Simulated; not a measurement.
A starting guess for HgTe:

```
CELL_PARAMETERS angstrom
      0.00000     3.35983     3.35983
      3.35983     0.00000     3.35983
      3.35983     3.35983     0.00000
ATOMIC_POSITIONS crystal
  Te 0.75000 0.75000 0.75000
  Hg 0.00000 0.00000 0.00000
```

### Question
What pressure does the unnamed program at the PBEsol level (PAW) find here?

### Answer
-3.1 GPa.

### Question
Cell and atoms are relaxed under the start's symmetry. What changes?

### Answer
The volume shrinks by 8.9 % and the energy changes by -36 meV/atom; space group F-43m. Structure at the end of this first relaxation, on a coarse k-mesh:
```
CELL_PARAMETERS angstrom
      0.00000     3.25668     3.25668
      3.25668     0.00000     3.25668
      3.25668     3.25668     0.00000
ATOMIC_POSITIONS crystal
  Te 0.75000 0.75000 0.75000
  Hg 0.00000 0.00000 0.00000
```

The PBEsol relaxation kept the symmetry of its start. Scalar-relativistic: spin–orbit coupling is off unless named, which matters more the heavier the elements.

Potentials: the later of the program's two PAW sets.
